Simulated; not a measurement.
Q: Na (hcp (Mg type), P6_3/mmc) is relaxed with plane-wave PAW PBE+D3(BJ). What lattice parameters of the conventional cell result?

A: a = 3.618 Å, c = 6.001 Å.

The first step of the workflow began from a Materials Project structure, measured or hypothetical; the Crystallography Open Database files this formula in space group No. 194, but the cells were not matched. It is not the phase usual at ambient conditions (space group No. 229). Symmetry was held in the PBE+D3(BJ) relaxation; its stability against distortions is not shown here. The pairwise dispersion correction was not fitted to metals. Axis ratios of metals converge slowly with the k-mesh, so a and c are less sure than the volume.

Potentials: the later of the program's two PAW sets.
